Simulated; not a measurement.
Is this Al₄Cu stable against decomposition?

All numbers below come from an electronic-structure code, DFT PBE, scalar-relativistic, plane waves, PAW. All cells share a 420 eV cutoff and Γ-centred k meshes spaced at most about 0.3 Å⁻¹ (about 0.25 or finer for metals, 2π included). No spin polarisation.

The zero of energy is the elements' standard structures at the same level; no fitted shifts are applied.

These are static total energies at zero pressure.

The competitors are the elements and 6 reference phases of this chemical system (from databases or known types: Al2Cu, Al3Cu, Al3Cu2, Al4Cu9, AlCu, AlCu3), relaxed at the same level; other known phases may be missing.

The candidate was reached from: OsCl4 type (Cmmm).

```cif
data_structure
_symmetry_space_group_name_H-M 'Cmmm'
_symmetry_Int_Tables_number 65
_cell_length_a 7.9320
_cell_length_b 8.1547
_cell_length_c 2.7001
_cell_angle_alpha 90.000
_cell_angle_beta 90.000
_cell_angle_gamma 90.000
_cell_volume 174.65
loop_
_atom_site_label
_atom_site_type_symbol
_atom_site_symmetry_multiplicity
_atom_site_Wyckoff_symbol
_atom_site_fract_x
_atom_site_fract_y
_atom_site_fract_z
_atom_site_occupancy
Al1 Al 4 h 0.73518 0.00000 0.50000 1
Al2 Al 4 i 0.50000 0.80100 0.00000 1
Cu1 Cu 2 a 0.00000 0.00000 0.00000 1
```

Problem. Into what would it decompose?

Solution. Its formation energy is 0.094 eV/atom. The lowest competing mixture at this composition is this:

```json
{"phase": "Al", "space group": "-", "source": "element", "share of atoms": "0.4000", "ΔE_f (eV/atom)": "0.000"}
{"phase": "Al2Cu", "space group": "Fm-3m (No. 225)", "source": "Materials Project", "share of atoms": "0.6000", "ΔE_f (eV/atom)": "-0.185"}
```

The mixture lies at -0.111 eV/atom, and the candidate lies 0.21 eV/atom above it. The candidate matches no cell in the subsets of the Crystallography Open Database and the Materials Project at hand. A phase this far over the hull is unlikely to be made.
